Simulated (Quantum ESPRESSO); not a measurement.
Field gradients of KH3F4 from PBE PAW (JTH datasets; density from pw.x of a modified build of Quantum ESPRESSO, gradients reconstructed from it by a script). The input of pw.x:

```
&CONTROL
  calculation = 'scf'
  prefix = 'x'
  pseudo_dir = './pseudo'
  outdir = './out'
  tprnfor = .true.
/
&SYSTEM
  ibrav = 0
  nat = 16
  ntyp = 3
  ecutwfc = 60
  ecutrho = 240
  occupations = 'fixed'
  nbnd = 44
/
&ELECTRONS
  conv_thr = 1e-11
/
ATOMIC_SPECIES
K 39.098 K.GGA_PBE-JTH.UPF
H 1.008 H.GGA_PBE-JTH.UPF
F 18.998 F.GGA_PBE-JTH.UPF
CELL_PARAMETERS angstrom
    3.664593987922     2.115754325397     3.892251660000
   -3.664593987922     2.115754325397     3.892251660000
    0.000000000000    -4.231508650795     3.892251660000
ATOMIC_POSITIONS crystal
K      0.000000000000     0.000000000000     0.000000000000
K      0.500000000000     0.500000000000     0.500000000000
H      0.440420849600     0.250000000000     0.059579150400
H      0.559579150400     0.750000000000     0.940420849600
H      0.059579150400     0.440420849600     0.250000000000
H      0.940420849600     0.559579150400     0.750000000000
H      0.250000000000     0.059579150400     0.440420849600
H      0.750000000000     0.940420849600     0.559579150400
F      0.750000000000     0.076509623600     0.423490376400
F      0.250000000000     0.923490376400     0.576509623600
F      0.423490376400     0.750000000000     0.076509623600
F      0.576509623600     0.250000000000     0.923490376400
F      0.076509623600     0.423490376400     0.750000000000
F      0.923490376400     0.576509623600     0.250000000000
F      0.250000000000     0.250000000000     0.250000000000
F      0.750000000000     0.750000000000     0.750000000000
K_POINTS automatic
4 4 4 0 0 0
```
The cell was made here from a computed Materials Project entry: strained by +2 % along the unique axis and by -1 % across it, atoms relaxed (PBE without dispersion, pw.x of Quantum ESPRESSO, symmetry kept). The parent is KH3F4 in R-3c; whether this form has been observed was not checked. Stability against distortions was not tested.

Vzz is the sum of three terms, each taken along its main axis: the smooth valence density, the ions (nucleus and frozen core) with the augmentation charges of all other spheres, and the all-electron minus smooth density in the atom's own sphere. The split hangs on the datasets.  Cores are frozen. Against all-electron runs on small test molecules, this scheme's |Vzz| missed by +10 % on K, −3 to +1 % on H, −6 to +4 % (−29 % in KF) on F.

| site | smooth valence density | ions and other spheres | own sphere | Vzz (a.u.) |
|---|---|---|---|---|
| K (atoms 1, 2) | 0.020 | -0.008 | (withheld) | (withheld) |
| H (atoms 3, 4, 5, 6, 7, 8) | -2.065 | 2.308 | (withheld) | (withheld) |
| F1 (atoms 9, 10, 11, 12, 13, 14) | -0.009 | 0.339 | (withheld) | (withheld) |
| F2 (atoms 15, 16) | 0.042 | -0.173 | (withheld) | (withheld) |

Question: Fill in the missing entries.

Answer: 
- K (atoms 1, 2), own sphere: 0.153
- K (atoms 1, 2), Vzz (a.u.): 0.165
- H (atoms 3, 4, 5, 6, 7, 8), own sphere: -0.007
- H (atoms 3, 4, 5, 6, 7, 8), Vzz (a.u.): 0.236
- F1 (atoms 9, 10, 11, 12, 13, 14), own sphere: 1.552
- F1 (atoms 9, 10, 11, 12, 13, 14), Vzz (a.u.): 1.883
- F2 (atoms 15, 16), own sphere: -0.616
- F2 (atoms 15, 16), Vzz (a.u.): -0.746
